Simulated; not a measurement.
Input and command of a calculation (plane waves; scalar-relativistic PAW potentials unless the input names others):

```yaml
crystal:
  lattice:
    - [4.5994249788, 0.0, 0.0]
    - [-2.2997124894, 3.9832188744, 0.0]
    - [0.0, 0.0, 7.6656583667]
  atoms:
    - { symbol: Cu, position: [0.0, 0.0, 0.25] }
    - { symbol: Cu, position: [0.0, 0.0, 0.75] }
    - { symbol: Cu, position: [0.3333333333, 0.6666666667, 0.5909850558] }
    - { symbol: Cu, position: [0.6666666667, 0.3333333333, 0.0909850558] }
    - { symbol: Cu, position: [0.3333333333, 0.6666666667, 0.9090149442] }
    - { symbol: Cu, position: [0.6666666667, 0.3333333333, 0.4090149442] }
    - { symbol: Te, position: [0.3333333333, 0.6666666667, 0.25] }
    - { symbol: Te, position: [0.6666666667, 0.3333333333, 0.75] }
basis:
  ecutwfc: 420
kpoints:
  mp_grid: { grid: [9, 9, 6] }
hamiltonian:
  xc: pbe
scf:
  occupations: { method: gaussian, width: 0.1 }
  max_iter: 80
output:
  forces: true
  eigenvalues: true
  stress: true
total_charge: 4
```

```bash
dft run input.yaml --threads 1 --pin off --max-ram 2560MiB --backend cpu --events-out ev --progress --plain --runs-dir out
```

Abridged log:
```
Basis set: ecut = 420 eV, 2779 PW (Γ), exchange–correlation on 64×64×108 points (8 copies of the dense FFT grid, shifted against one another)
Bands: 86, of which v1, the nominal top of the filled ones, is band 71 counted from 1 (70 counted from 0)
Symmetry: 24 space group operations
k-points: 48 of 486
SCF iter   1: F=—  HF=-53788.037851 eV  |F-HF|=—  |Δ(HF+E_count)|=         —  Δρ=3.42e-1  dr2=1.00e2  ethr=1.77e-3  ⟨swp⟩=5.6  Hψ=14268  notcnv=0  defer=32
SCF iter   2: F=—  HF=-54002.350831 eV  |F-HF|=—  |Δ(HF+E_count)|=    2.14e2  Δρ=1.45e0  dr2=1.89e3  ethr=1.77e-3  ⟨swp⟩=8.1  Hψ=17575  notcnv=0  defer=369  recentre
SCF iter   3: F=—  HF=-53764.922288 eV  |F-HF|=—  |Δ(HF+E_count)|=    2.37e2  Δρ=1.69e-1  dr2=2.86e1  ethr=1.77e-3  ⟨swp⟩=4.1  Hψ=14320  notcnv=0  defer=310
SCF iter   4: F=—  HF=-53759.271540 eV  |F-HF|=—  |Δ(HF+E_count)|=    5.65e0  Δρ=5.58e-2  dr2=3.86e0  ethr=1.77e-3  ⟨swp⟩=2.0  Hψ=6746  notcnv=0  defer=409
SCF iter   5: F=—  HF=-53758.558493 eV  |F-HF|=—  |Δ(HF+E_count)|=   7.13e-1  Δρ=5.18e-3  dr2=1.94e-2  ethr=1.77e-3  ⟨swp⟩=2.0  Hψ=6307  notcnv=0  defer=412
SCF iter   6: F=—  HF=-53758.565715 eV  |F-HF|=—  |Δ(HF+E_count)|=   7.22e-3  Δρ=3.63e-3  dr2=9.08e-3  ethr=1.37e-5  ⟨swp⟩=2.0  Hψ=7242  notcnv=0  defer=406
SCF iter   7: F=—  HF=-53758.566683 eV  |F-HF|=—  |Δ(HF+E_count)|=   9.67e-4  Δρ=1.59e-3  dr2=2.72e-3  ethr=6.40e-6  ⟨swp⟩=2.0  Hψ=5432  notcnv=0  defer=406
SCF iter   8: F=—  HF=-53758.566363 eV  |F-HF|=—  |Δ(HF+E_count)|=   3.19e-4  Δρ=8.70e-4  dr2=8.39e-4  ethr=1.92e-6  ⟨swp⟩=2.2  Hψ=4944  notcnv=0  defer=406
SCF iter   9: F=—  HF=-53758.566251 eV  |F-HF|=—  |Δ(HF+E_count)|=   1.13e-4  Δρ=3.36e-4  dr2=1.22e-4  ethr=5.91e-7  ⟨swp⟩=1.5  Hψ=3887  notcnv=0  defer=406
SCF iter  10: F=—  HF=-53758.566230 eV  |F-HF|=—  |Δ(HF+E_count)|=   2.07e-5  Δρ=9.86e-5  dr2=9.49e-6  ethr=8.59e-8  ⟨swp⟩=2.1  Hψ=4482  notcnv=0  defer=406
SCF iter  11: F=—  HF=-53758.566249 eV  |F-HF|=—  |Δ(HF+E_count)|=   1.93e-5  Δρ=3.79e-5  dr2=1.61e-6  ethr=6.69e-9  ⟨swp⟩=2.0  Hψ=5302  notcnv=0  defer=406
SCF iter  12: F=-53758.566249 eV  HF=-53758.566249 eV  |F-HF|=8.94e-8  |Δ(HF+E_count)|=   1.56e-7  Δρ=8.34e-6  dr2=8.68e-8  ethr=7.04e-11  ⟨swp⟩=10.7  Hψ=20778  notcnv=0
SCF 1 converged in 12 iterations: F = -53758.566249 eV  dr2 = 8.68e-8
SCF converged after 12 iterations
Free energy (F): -53758.566249 eV
Harris-Foulkes:  -53758.566249 eV  (|F-HF|=8.94e-8)
Internal energy: -53758.539285 eV  (E = F + TS)
E sigma→0 (E₀):  -53758.552767 eV
Entropy (-TS):   -0.026964 eV (-3.370 meV/atom)
Fermi energy:    11.641400 eV
--- Forces (eV/Å), atoms counted from 1 ---
  atom   1  Cu     0.00000000     0.00000000     0.00000000
  atom   2  Cu     0.00000000     0.00000000     0.00000000
  atom   3  Cu     0.00000000     0.00000000    -0.18683262
  atom   4  Cu     0.00000000     0.00000000    -0.18683262
  atom   5  Cu     0.00000000     0.00000000     0.18683262
  atom   6  Cu     0.00000000     0.00000000     0.18683262
  atom   7  Te     0.00000000     0.00000000     0.00000000
  atom   8  Te     0.00000000     0.00000000     0.00000000
--- Stress (GPa, compression-positive) ---
       -3.265898       0.000000       0.000000
        0.000000      -3.265898       0.000000
        0.000000       0.000000       2.238443
  P = ⅓ Tr σ = -1.4311 GPa (-14.311 kbar)
```

What is wrong with this input?

The fault is a net charge on a solid that should be neutral, 4 electrons a cell too few, offset by a uniform background, so that energy and pressure hang on that convention (total_charge: not typed → 4, the first being the value of the sound run). Setting it back cures it. The run converged all the same, with a total energy on another zero, pressure -1.43 GPa (with the neutralising background of the charged cell), largest force 0.187 eV/Å, no gap on the mesh, so convergence alone doesn't show that an input is right. A reference run on usual settings, whose relaxation ended at this geometry, converged, and the end of its own relaxation has pressure 0.00 GPa, largest force 0.004 eV/Å, no gap on the mesh.

Of two timed runs behind this (inputs of 8 atoms), the shorter took 88 s of wall time and the longer 7.1 min, on one thread (processor not recorded). Among them: PBE cell relaxation, 7.1 min. The program was a development build.
